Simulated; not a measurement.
# Data sheet: MgCdO₂ (DFT)

MgCdO₂:
```
CELL_PARAMETERS angstrom
      3.43668     0.00000     0.00000
     -1.71834     2.97625     0.00000
      0.00000     0.00000     5.66514
ATOMIC_POSITIONS crystal
  Cd 0.33333 0.66667 0.01178
  O  0.33333 0.66667 0.40505
  Mg 0.66667 0.33333 0.50266
  O  0.66667 0.33333 0.85051
```

Space group P3m1 (No. 156); conventional cell a = 3.4367 Å, b = 3.4367 Å, c = 5.6651 Å, α = 90.00°, β = 90.00°, γ = 120.00°.

Method: PBE in a plane-wave PAW code. The cell and atoms are relaxed at this level. Other levels are named where they apply.

Cell and energy:

Volume per atom: 14.49 Å³
Density: 4.83 g/cm³
Formation energy from the elements (no fitted shifts): -1.75 eV/atom

Electronic structure:

* **Band gap**: 0.84 eV (direct)
* **Valence-band maximum**: at Γ
* **Conduction-band minimum**: at Γ
* **Electron effective mass**: 0.20 mₑ (isotropic)
* **Electron effective mass with spin–orbit coupling**: 0.20 mₑ (isotropic)
* **Hole effective mass, band 1 of 2 at the edge**: 3.1 along x, 10 along z (mₑ)
* **Hole effective mass, band 2 of 2 at the edge**: 0.25 along x, 10 along z (mₑ)
* **Hole effective mass with spin–orbit coupling**: 0.50, 0.50, 10 mₑ (principal values)
* **Gap with spin–orbit coupling**: 0.83 eV

Mechanics:

* **Bulk modulus (Birch–Murnaghan fit)**: 975 kbar
* **Pressure derivative B′**: 3.9

The start of the workflow was typed in or built on a structure type; neither database checked (COD, Materials Project) lists it. Its standing as an ambient phase is unchecked. The cell was relaxed with PBE under the symmetry of its start; its stability against distortions is not shown here. The references are the lowest solids computed at this level, not always the standard phases (solids in place of the gases). Spin–orbit coupling is left out wherever it is not named.

Potentials: the earlier of the program's two PAW sets.
